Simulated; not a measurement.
Sm:
```
Sm
1.0
    3.56214     0.00000     0.00000
   -1.78107     3.08490     0.00000
    0.00000     0.00000    11.50226
Sm
4
Direct
  0.00000   0.00000   0.00000
  0.00000   0.00000   0.50000
  0.33333   0.66667   0.25000
  0.66667   0.33333   0.75000
```
The run started spin-polarised and ended ferromagnetic.

Relaxed with LDA. Special points in fractions of this cell's reciprocal vectors: Γ (0.000, 0.000, 0.000); M (0.500, 0.000, 0.000); K (0.333, 0.333, 0.000); A (0.000, 0.000, 0.500); L (0.500, 0.000, 0.500); H (0.333, 0.333, 0.500).

Problem. List the band energies nearest the Fermi level at these points for DFT-LDA with PAW potentials.

Solution. In eV from the Fermi level; about four levels below and three above (degenerate sets whole), none deeper than 8.9 eV; … stands for higher levels left out; points with the same levels are listed once.

```tsv
k	below	above
Γ ↑	-0.01 -0.01 -0.01 -0.01 0.00 0.00	0.00 0.00 1.25
M ↑	-0.04 -0.03 -0.02 -0.01	0.00 0.00 0.03
K ↑	-0.05 -0.05 -0.01 -0.01 -0.01	0.00 0.00 0.00 0.01
A ↑	-0.01 -0.01 0.00 0.00	1.61 1.61 …
L ↑	-0.02 -0.02 -0.01 -0.01 0.00 0.00	0.04 0.04 …
H ↑	-0.14 -0.14 -0.10 -0.10	0.00 0.00 0.00 0.00
Γ ↓	-3.44 -1.81 -1.81 -1.08	1.72 1.82 2.68
M ↓	-1.17 -1.12 -0.61 -0.21	0.48 0.65 0.79
K ↓	–	0.11 0.11 0.37
A ↓	-2.93 -2.93 -1.15 -1.15	2.20 2.20 2.27 2.27
L ↓	-0.84 -0.84 -0.70 -0.70	0.06 0.06 1.90 1.90
H ↓	-0.06 -0.06	0.64 0.64 0.86 0.86
```

Space group P6_3/mmc (dhcp (α-La type)). The first step of the workflow began from a Materials Project structure, measured or hypothetical; the Crystallography Open Database files this formula in space group No. 194, but the cells were not matched. It is not the phase usual at ambient conditions (space group No. 166). The cell was relaxed with LDA under the symmetry of its start; whether a distortion lowers the energy is not shown. The final state is ferromagnetic, chosen from 3 collinear starts compared on coarse meshes (ties went to the first, and starts can fall back to one state), not a proven ground state. Caveat: open 4f shells can settle in a state that is not the lowest. No Hubbard U is applied. Spin–orbit coupling is left out wherever it is not named.

Potentials: the later of the program's two PAW sets.
